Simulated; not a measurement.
Here is the system:

Ge:
```cif
data_Ge2
_chemical_formula_sum 'Ge2'
_space_group_name_H-M_alt 'P 1'
_space_group_IT_number 1
_cell_length_a 2.96341
_cell_length_b 2.96341
_cell_length_c 5.07499
_cell_angle_alpha 90.000
_cell_angle_beta 90.000
_cell_angle_gamma 120.000
loop_
_space_group_symop_operation_xyz
  'x, y, z'
loop_
_atom_site_label
_atom_site_type_symbol
_atom_site_fract_x
_atom_site_fract_y
_atom_site_fract_z
_atom_site_occupancy
Ge1 Ge 0.33333 0.66667 0.25000 1
Ge2 Ge 0.66667 0.33333 0.75000 1
```

This is the PBE-relaxed structure.

Q: All from plane-wave PAW PBE, unless another level is named. Estimate the electronic character.

A: metallic (no gap).

Q: And the density of states at the Fermi level?

A: 0.44 states/eV per atom (mean over ±0.08 eV).

Space group P6_3/mmc (hcp (Mg type)). The cell is a constructed one: a structure type filled with these elements; the Crystallography Open Database copy checked does not list it. It is not the phase usual at ambient conditions (space group No. 227). The cell was relaxed with PBE under the symmetry of its start; its stability against distortions is not shown here. Spin–orbit coupling is left out wherever it is not named.

Potentials: the later of the program's two PAW sets.
